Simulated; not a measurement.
Relaxed TiPbO$_{3}$ (cubic perovskite):

```xyz
5
Lattice="3.9192 0.0000 0.0000 0.0000 3.9192 0.0000 0.0000 0.0000 3.9192" Properties=species:S:1:pos:R:3 pbc="T T T"
Pb     0.0000     0.0000     0.0000
Ti     1.9596     1.9596     1.9596
O      0.0000     1.9596     1.9596
O      1.9596     1.9596     0.0000
O      1.9596     0.0000     1.9596
```

In each cell atom 5 (O, nearest neighbour Ti at 1.960 Å; its periodic images, 3.9 Å or more away, move with it) moves by s·(1.000, 0.000, 0.000) (along Cartesian x), the rest being held.

Level of theory: PBEsol (plane waves to 420 eV, PAW, scalar-relativistic). k mesh 7×7×7 (Γ-centred), Fermi-Dirac smearing 0.05 eV. Energies are smeared free energies. Spin-orbit coupling is left out, though Pb is heavy. This is a high-temperature form of TiPbO3. TiPbO3 is run without spin polarisation. TiPbO3 was relaxed with its symmetry unable to fall. ΔE is measured from the undisplaced structure.

The scan covers s from -0.590 to 0.590 Å in 11 points.

### Question
Is this a single well or a double well?

### Answer
A single well with its minimum at or next to zero displacement.

### Question
Is the energy the same for equal positive and negative displacements?

### Answer
Even: the same for both signs. With its periodic images moving along, the atom's site symmetry in this cell is 4/mmm.

### Question
What is the energy change at s = 0.590 Å?

### Answer
695 meV/cell.

### Question
What force acts on the atom along the line at s = -0.590 Å?

### Answer
2.72 eV/Å.

### Question
What is the force constant k = d²E/ds² of this move at s = 0?

### Answer
3.20 eV/Å².

(For displaced atoms, the force is minus the slope of the energy, and its curvature is a force constant, which sets phonon frequencies.)
